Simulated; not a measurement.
The relaxed structure here is a generated cell of AlNi: the first start was made by placing the elements on the sites of a structure type, and the end was not matched to a known phase here, so it may be hypothetical. Known forms of AlNi include space group No. 221.

One stationary structure of AlNi. Space group P2/m (No. 10). Calculation: PBEsol (plane waves to 420 eV, PAW, scalar-relativistic).

```cif
data_Al4Ni4
_chemical_formula_sum 'Ni4 Al4'
_space_group_name_H-M_alt 'P2/m'
_space_group_IT_number 10
_space_group_name_Hall '-P 2y'
_cell_length_a 6.16970
_cell_length_b 2.67909
_cell_length_c 6.28355
_cell_angle_alpha 90.000
_cell_angle_beta 92.740
_cell_angle_gamma 90.000
loop_
_space_group_symop_operation_xyz
  'x, y, z'
  '-x, -y, -z'
  '-x, y, -z'
  'x, -y, z'
loop_
_atom_site_label
_atom_site_type_symbol
_atom_site_symmetry_multiplicity
_atom_site_Wyckoff_symbol
_atom_site_fract_x
_atom_site_fract_y
_atom_site_fract_z
_atom_site_occupancy
Ni1 Ni 2 m 0.25164 0.00000 0.08540 1
Ni2 Ni 2 m 0.10068 0.00000 0.70696 1
Al1 Al 2 n 0.58152 0.50000 0.19812 1
Al2 Al 2 n 0.21162 0.50000 0.40738 1
```

```json
{
  "volume_per_atom": "12.97 Å³",
  "density": "5.49 g/cm³",
  "band_gap": "no gap (metallic)",
  "Density of states at the Fermi level": "about 0.47 states/eV/atom (0.05 eV Fermi–Dirac broadening, 8×17×8 k-mesh)",
  "shortest_distances": "Al–Ni 2.43 Å; Ni–Ni 2.51 Å; Al–Al 2.64 Å",
  "k-mesh": "8×17×8"
}
```

Band energies at high-symmetry points (eV from the Fermi level; labels of this space group; no spin-orbit coupling), from −5 eV up to 3.7 eV:

```json
[
 {"point": "Γ", "energies": "-4.23 -4.11 -4.07 -3.20 -2.86 -2.76 -2.66 -2.65 -2.62 -1.95 -1.93 -1.87 -1.62 -1.55 -1.53 -1.39 -1.25 -1.24 -1.11 -1.08 -1.05 -0.10 0.04 0.92"},
 {"point": "Z", "energies": "-4.93 -4.15 -4.04 -3.74 -3.46 -3.45 -3.37 -3.12 -2.82 -2.66 -2.42 -2.42 -2.36 -2.25 -2.12 -1.83 -1.26 -1.08 -0.90 -0.63 -0.30 -0.14 -0.07 0.21 0.25 0.35 0.57 1.75 2.36 3.58"},
 {"point": "D", "energies": "-4.26 -4.15 -3.39 -3.32 -3.25 -3.17 -2.85 -2.72 -2.66 -2.31 -1.93 -1.83 -1.81 -1.71 -1.57 -1.35 -1.04 -0.87 -0.78 -0.58 -0.22 0.24 0.81 0.88 1.43 1.90 2.17 3.02"},
 {"point": "B", "energies": "-3.53 -3.21 -3.02 -2.88 -2.78 -2.66 -2.66 -2.41 -2.23 -1.80 -1.74 -1.59 -1.56 -1.54 -1.44 -1.23 -1.21 -1.16 -1.06 -1.02 -0.28 0.43 2.13 2.86"},
 {"point": "A", "energies": "-4.41 -3.83 -3.46 -3.21 -2.91 -2.89 -2.89 -2.66 -2.52 -2.17 -1.78 -1.78 -1.73 -1.71 -1.59 -1.47 -1.43 -1.23 -1.16 -1.15 -0.99 -0.51 -0.41 0.34 1.89 2.09 2.46 2.85"},
 {"point": "E", "energies": "-4.82 -4.66 -4.08 -3.88 -3.54 -3.37 -3.28 -2.85 -2.59 -2.56 -2.55 -2.21 -2.14 -1.77 -1.64 -1.47 -1.38 -1.02 -0.90 -0.77 -0.67 -0.37 -0.04 0.00 0.92 3.24 3.51"},
 {"point": "C2", "energies": "-4.16 -4.15 -3.50 -3.28 -3.16 -3.13 -2.92 -2.73 -2.45 -2.26 -2.19 -2.17 -1.68 -1.57 -1.33 -1.20 -1.18 -0.98 -0.92 -0.42 -0.23 0.19 0.41 0.61 1.31 1.75 2.30 3.26"},
 {"point": "Y2", "energies": "-3.41 -3.40 -3.08 -2.88 -2.81 -2.70 -2.37 -2.23 -2.14 -2.13 -1.86 -1.63 -1.56 -1.50 -1.49 -1.22 -1.19 -1.05 -1.04 -0.86 -0.25 0.49 2.56 3.37"}
]
```

No spin polarisation in the result. A magnetic state may lie lower.

It was reached from a disturbed copy of a P4₂/mnm (No. 136) cell, against which it lies -0.50 eV/atom.
